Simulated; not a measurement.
SrTiO₃:
```yaml
crystal:
  lattice:
    - [3.85481, 0.00000, 0.00000]
    - [0.00000, 3.85481, 0.00000]
    - [0.00000, 0.00000, 3.85481]
  atoms:
    - { symbol: Sr, position: [0.00000, 0.00000, 0.00000] }
    - { symbol: Ti, position: [0.50000, 0.50000, 0.50000] }
    - { symbol: O, position: [0.50000, 0.00000, 0.50000] }
    - { symbol: O, position: [0.00000, 0.50000, 0.50000] }
    - { symbol: O, position: [0.50000, 0.50000, 0.00000] }
```

Relaxed with LDA.

Q: Decompose the optical modes at the zone centre into irreducible representations, and say which are infrared and Raman allowed.

A: Point group m-3m: Γ_opt = 3T1u + T2u. Infrared: T1u. Raman: none.

Q: Assign frequencies (DFPT, the unnamed program at the LDA level (PAW); without the LO–TO term).

A: T1u 22i, T1u 168, T2u 225, T1u 557 cm⁻¹.

Space group Pm-3m (cubic perovskite). The cell was relaxed with LDA under the symmetry of its start. At this level the phase is dynamically unstable (imaginary phonons). The run is not spin-polarised.

Potentials: the earlier of the program's two PAW sets. The files were generated under PBE; for other functionals the program regenerates the frozen cores, and for LDA and PBEsol the local potential too.
